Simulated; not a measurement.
Data:

Be$_{2}$C (fluorite or antifluorite type, Fm-3m), a = b = c = 4.268 Å, α = β = γ = 90.00°; the cell used has 3 atoms.

This is the LDA-relaxed structure.

All from DFT-LDA with PAW potentials, unless another level is named. Estimate the smallest direct gap on the standard path.

4.11 eV.

Next, the electron effective mass?

0.23, 0.23, 0.71 mₑ (principal values).

And the hole effective mass, band 3 of 3 at the edge?

0.25 along [100], 0.17 along [110], 0.14 along [111] (mₑ).

The cell was relaxed with LDA under the symmetry of its start.

Potentials: the earlier of the program's two PAW sets. The files were generated under PBE; for other functionals the program regenerates the frozen cores, and for LDA and PBEsol the local potential too.
